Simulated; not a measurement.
Given:

ZnCu:
Space group Pm-3m (No. 221); a = b = c = 2.869 Å, α = β = γ = 90.00°

| atom | site | symmetry | x | y | z |
|---|---|---|---|---|---|
| Zn | 1b | m-3m | 0.5000 | 0.5000 | 0.5000 |
| Cu | 1a | m-3m | 0.0000 | 0.0000 | 0.0000 |

This is the LDA-relaxed structure.

All from plane-wave PAW LDA, unless another level is named. Give the formation energy from the elements (no fitted shifts).

-0.11 eV/atom.

What about the density of states at the Fermi level?

0.24 states/eV per atom (mean over ±0.08 eV).

The cell was relaxed with LDA under the symmetry of its start. The run is not spin-polarised. The references are the lowest solids computed at this level, not always the standard phases.

Potentials: the earlier of the program's two PAW sets. The files were generated under PBE; for other functionals the program regenerates the frozen cores, and for LDA and PBEsol the local potential too.
